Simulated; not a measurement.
In DFT-r²SCAN with PAW potentials, TaS2 in the trigonal phase (R3m; Ta on 3a, S on 3a, S on 3a) relaxes to a = 3.336 Å, c = 19.163 Å. Ta has 6 nearest neighbours from 2.47 Å (trigonal prismatic); S on 3a has 3 nearest neighbours from 2.47 Å (trigonal pyramidal); S on 3a has 3 nearest neighbours from 2.47 Å (trigonal pyramidal). Against the elements it lies at -1.19 eV/atom, with no fitted shifts.

Electronic character: metallic (no gap).

The first step of the workflow began from a Materials Project structure, measured or hypothetical; the Crystallography Open Database copy checked does not list it. It is not the phase usual at ambient conditions (space group No. 164). The cell was relaxed with r²SCAN under the symmetry of its start; whether a distortion lowers the energy is not shown. No spin polarisation was allowed. A crystal of weakly bound layers computed without a dispersion correction: the cell and the soft elastic constants depend strongly on that. With an odd number of electrons in the cell and no spin polarisation, the count alone makes it a metal. The references are the lowest solids computed at this level, not always the standard phases. Spin–orbit coupling is left out wherever it is not named.

Potentials: the later of the program's two PAW sets.
